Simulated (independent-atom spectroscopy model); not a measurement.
# X-ray reflectivity of Ta / CaF₂ / WS₂ / GaAs

Model calculation of the specular X-ray reflectivity by Parratt recursion with Névot-Croce roughness and Henke factors; no beam divergence or background; θ is the grazing angle of incidence, not 2θ. Photon energy 8047.8 eV; layers from the top.

| layer | density (g/cm³) | thickness (nm) | roughness of its top (nm) |
| --- | --- | --- | --- |
| Ta | 15.61 | 30.8 | 0.46 |
| CaF₂ | 3.15 | 12.6 | 0.82 |
| WS₂ | 7.32 | 5.89 | 0.49 |
| GaAs | 5.32 | substrate | 0.56 |

```tsv
θ (°)	log₁₀ R
0.07	-0.01
0.09	-0.01
0.11	-0.02
0.13	-0.02
0.15	-0.02
0.17	-0.03
0.19	-0.03
0.21	-0.03
0.23	-0.04
0.25	-0.04
0.27	-0.05
0.29	-0.05
0.31	-0.06
0.33	-0.06
0.35	-0.07
0.37	-0.08
0.39	-0.09
0.41	-0.11
0.43	-0.12
0.45	-0.15
0.47	-0.20
0.49	-0.30
0.51	-0.53
0.53	-0.64
0.55	-0.78
0.57	-1.18
0.59	-1.05
0.61	-1.00
0.63	-1.29
0.65	-1.64
0.67	-1.51
0.69	-1.42
0.71	-1.48
0.73	-1.66
0.75	-1.95
0.77	-2.06
0.79	-1.85
0.81	-1.74
0.83	-1.82
0.85	-2.10
0.87	-2.50
0.89	-2.38
0.91	-2.08
0.93	-1.99
0.95	-2.14
0.97	-2.55
0.99	-2.88
1.01	-2.52
1.03	-2.34
1.05	-2.40
```

The reflectivity stays below one half from 0.49° on. Away from its ends the grid shows 5 minima deeper than 0.02 in log₁₀ R, and log₁₀ R is -2.4 at 1.05°.
